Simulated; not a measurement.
Input:

Input:
```yaml
crystal:
  lattice:
    - [3.928888385, 0.0, 0.0]
    - [-1.9644441925, 3.4025171501, 0.0]
    - [0.0, 0.0, 6.985926541]
  atoms:
    - { symbol: Ce, position: [0.6666666667, 0.3333333333, 0.7027646261] }
    - { symbol: Ce, position: [0.3333333333, 0.6666666667, 0.2972353739] }
    - { symbol: Se, position: [0.0, 0.0, 0.0] }
    - { symbol: N, position: [0.6666666667, 0.3333333333, 0.3759742803] }
    - { symbol: N, position: [0.3333333333, 0.6666666667, 0.6240257197] }
kpoints:
  mp_grid: { grid: [8, 8, 4] }
hamiltonian:
  xc: r2scan
  pseudopotentials: { kind: paw }
scf:
  occupations: { method: gaussian, width: 0.01 }
relax:
  f_tol: 0.01
  max_steps: 60
  cell: { stress_tol: 0.015 }
output: { eigenvalues: true }
```

Output (shortened):

```
Pseudopotential: Ce, paw, valence charge 12
Pseudopotential: Se, paw, valence charge 16
Pseudopotential: N, paw, valence charge 5
Functional definition: r2SCAN
this run first makes a single point of its starting geometry, whose open f shells choose their order, for its own SCFs to start from. `scf.lower_state_search …
Crystal: 5 atoms, lattice volume = 93.389 Å³
Basis set: ecut = 500 eV, 2371 PW (Γ), exchange–correlation on 120×120×216 points (64 copies of the dense FFT grid, shifted against one another)
Bands: 44, of which v1, the nominal top of the filled ones, is band 25 counted from 1 (24 counted from 0)
Symmetry: 12 space group operations
Space group: P-3m1 (ITA 164), of the structure as read, at distance tolerance 4.5e-5 Å
k-points: 35 of 256
Mixer restart at iter 6: flushing history
iteration 6: the lowest order of the open f orbitals that was found in this iteration's bands is taken; no other order was found there
Mixer restart at iter 8: flushing history
SCF 1 converged in 14 iterations: F = -19436.655387 eV  dr2 = 6.56e-8
this run first made a single point of its starting geometry. It occupied open shells automatically (`scf.initial_density.shell_occupations`) …
Crystal: 5 atoms, lattice volume = 93.389 Å³
Stability of the state it starts from, as read at its close in the unpolarized treatment …
SCF 2 converged in 2 iterations: F = -19436.655387 eV  dr2 = 9.12e-8
relax step   1: F+E_penalty+E_count = -19436.65538655 eV  Δ(F+E_penalty+E_count) = +0.000e0 eV  max|allowed force component| = 6.856e-3 eV/Å  Δτ_max = 0.0000 Å  P = -0.004 GPa  Ω = 93.389 Å³  (2 SCF iters, dr2 threshold 1.00e-7 eV, accepted)
Crystal: 5 atoms, lattice volume = 93.371 Å³
SCF 3 converged in 6 iterations: F = -19436.655387 eV  dr2 = 1.12e-9
relax step   2: F+E_penalty+E_count = -19436.65538725 eV  Δ(F+E_penalty+E_count) = -7.017e-7 eV  max|allowed force component| = 1.758e-2 eV/Å  Δτ_max = 0.0007 Å  P = +0.001 GPa  Ω = 93.371 Å³  energy of the carried Pulay correction = +4.947e-6 eV  (6 SCF …
Crystal: 5 atoms, lattice volume = 93.383 Å³
SCF 4 converged in 9 iterations: F = -19436.655395 eV  dr2 = 4.87e-13
relax step   3: F+E_penalty+E_count = -19436.65539486 eV  Δ(F+E_penalty+E_count) = -8.308e-6 eV  max|allowed force component| = 2.754e-3 eV/Å  Δτ_max = 0.0004 Å  P = +0.004 GPa  Ω = 93.383 Å³  energy of the carried Pulay correction = +1.493e-6 eV  (9 SCF iters, accepted)
Crystal: 5 atoms, lattice volume = 93.398 Å³
SCF 5 converged in 6 iterations: F = -19436.655393 eV  dr2 = 2.26e-10
relax step   4: F+E_penalty+E_count = -19436.65539323 eV  Δ(F+E_penalty+E_count) = +1.633e-6 eV  max|allowed force component| = 2.515e-3 eV/Å  Δτ_max = 0.0003 Å  P = -0.015 GPa  Ω = 93.398 Å³  energy of the carried Pulay correction = -2.721e-6 eV  (6 SCF …
Crystal: 5 atoms, lattice volume = 93.386 Å³
SCF 6 converged in 6 iterations: F = -19436.655396 eV  dr2 = 5.03e-10
relax step   5: F+E_penalty+E_count = -19436.65539551 eV  Δ(F+E_penalty+E_count) = -2.284e-6 eV  max|allowed force component| = 6.111e-3 eV/Å  Δτ_max = 0.0003 Å  P = +0.012 GPa  Ω = 93.386 Å³  energy of the carried Pulay correction = +6.963e-7 eV  (6 SCF …
Crystal: 5 atoms, lattice volume = 93.392 Å³
SCF 7 converged in 8 iterations: F = -19436.655396 eV  dr2 = 3.30e-12
relax step   6: F+E_penalty+E_count = -19436.65539574 eV  Δ(F+E_penalty+E_count) = -2.511e-6 eV  max|allowed force component| = 2.350e-4 eV/Å  Δτ_max = 0.0001 Å  P = -0.003 GPa  Ω = 93.392 Å³  energy of the carried Pulay correction = -8.599e-7 eV  (8 SCF iters, accepted)
Crystal: 5 atoms, lattice volume = 93.392 Å³
SCF 8 converged in 7 iterations: F = -19436.655395 eV  dr2 = 3.02e-13
relax step   7: F+E_penalty+E_count = -19436.65539472 eV  Δ(F+E_penalty+E_count) = +1.021e-6 eV  max|allowed force component| = 2.380e-4 eV/Å  Δτ_max = 0.0000 Å  P = -0.003 GPa  Ω = 93.392 Å³  stress off target by 4.18e-3 GPa  SCF on the basis re-selected at …
SCF converged after 7 iterations
Stability not checked: this state was not tested for a lower state beside it, because too few of the mixer's solves of this state at the end of the SCF gave a …
Free energy (F): -19436.655395 eV
Harris-Foulkes:  -19436.655395 eV  (|F-HF|=0.00e0)
Internal energy: -19436.655395 eV  (E = F + TS)
E sigma→0 (E₀):  -19436.655395 eV
Fermi energy:    11.799418 eV
--- Per-component energies (eV) ---
  E_band       = -351.621392
  E_kinetic    = 1150.766749
  E_local      = -3442.344512  (includes V_loc(G=0)·N_el)
  E_nonlocal   = -631.930857
  E_hartree    = 1551.284450
  E_xc         = -671.647641
  E_vxc        = -851.558916  (∫ρ·V_xc dr)
  E_paw        = -13158.826573  (= ΣΔE_a)
  E_vpaw       = 275.411775  (= ΣTr[D̂ρ^β])
  E_aug_tail   = -0.000174  (compensation charges beyond the density's cutoff)
  E_vtau       = 45.465647  (kinetic-family band-sum trace: ∫τ·v_τ [+ j·A + Jᵃ·Aᵃ] dr)
  E_ewald      = -4232.297690
  E_core_change = -1.659146  (= ΣΔE_core)
  E_smearing   =  0.000000  (= −TS)
  E_closure    = 0.000000  (closes the sum)
  Σ components = -19436.655395   (vs F -19436.655395, Δ=0.00e0)
--- Forces (eV/Å), atoms counted from 1 ---
  atom   1  Ce     0.00000000     0.00000000    -0.00023802
  atom   2  Ce     0.00000000     0.00000000     0.00023802
  atom   3  Se     0.00000000     0.00000000     0.00000000
  atom   4  N      0.00000000     0.00000000     0.00009580
  atom   5  N      0.00000000     0.00000000    -0.00009580
  max |Σ_I F_I| component: 2.08e-17 eV/Å
--- Stress (GPa, compression-positive) ---
       -0.004184       0.000000       0.000000
        0.000000      -0.004184       0.000000
        0.000000       0.000000      -0.000105
  P = ⅓ Tr σ = -0.0028 GPa (-0.028 kbar)
--- Band table (eV; the first three rows and the last of 35) ---
  k-point 0: bands = ["-35.6758", "-35.6744", "-35.6744", "-35.6538", "-35.6538", "-23.3321", "-23.1617", "-6.9890", "-5.4840", "-5.4840", "-5.3188", "-5.2739", "-5.2739", "-1.6926", "-1.6243", "0.3503", "8.5456", "8.6010", "8.6010", "8.7224", "8.7224", …
  k-point 1: bands = ["-35.6758", "-35.6744", "-35.6744", "-35.6538", "-35.6538", "-23.3293", "-23.1646", "-6.9242", "-5.4836", "-5.4836", "-5.4594", "-5.2742", "-5.2742", "-1.6903", "-1.3150", "0.0606", "8.4392", "8.4392", "8.6929", "8.8607", "8.8607", …
  k-point 2: bands = ["-35.6758", "-35.6744", "-35.6744", "-35.6538", "-35.6538", "-23.3265", "-23.1677", "-6.8486", "-5.6050", "-5.4832", "-5.4832", "-5.2745", "-5.2745", "-1.6881", "-0.6273", "-0.6116", "8.3499", "8.3499", "8.7748", "8.9260", "8.9260", …
  k-point 34: bands = ["-35.6756", "-35.6746", "-35.6745", "-35.6536", "-35.6535", "-23.1614", "-23.1392", "-7.1540", "-7.0989", "-6.0519", "-5.8019", "-5.4932", "-5.4233", "-0.4918", "0.0782", "0.3172", "7.9068", "8.5143", "8.6252", "9.5795", "9.5946", …
--- Relaxed structure (6 steps of the walk, 4 accepted, 1 SCFs on fresh bases) ---
  F+E_penalty+E_count = -19436.65539472 eV   max|allowed force component| = 2.380e-4 eV/Å   (the final SCF, on the basis selected at the relaxed cell)
  cell:  # Å, volume = 93.3918 Å³
    - [3.9295908591930626, 0.0, 0.0]
    - [-1.9647954295965313, 3.4031255105403106, 0.0]
    - [0.0, 0.0, 6.983662227408329]
  atoms:
    - { symbol: Ce, position: [0.6666666666666665, 0.33333333333333326, 0.702761065732635] }
    - { symbol: Ce, position: [0.33333333333333326, 0.6666666666666665, 0.2972389342673649] }
    - { symbol: Se, position: [0.0, 0.0, 0.0] }
    - { symbol: N, position: [0.6666666666666665, 0.33333333333333326, 0.376074300266716] }
    - { symbol: N, position: [0.33333333333333326, 0.6666666666666665, 0.6239256997332838] }
```

Cost: about 2.3 core-minutes (a rough figure) on shared cores.

The workflow started from a Materials Project entry (that database holds measured and hypothetical structures alike); the Crystallography Open Database copy checked does not list it. Its standing as an ambient phase is unchecked. Symmetry was held in the r²SCAN relaxation; its stability against distortions is not shown here. The run is not spin-polarised. The 4f shell is in the valence. No Hubbard U is applied. Scalar-relativistic: spin–orbit coupling is off unless named, which matters more the heavier the elements.

Potentials: the later of the program's two PAW sets.

The program is a plane-wave DFT code.
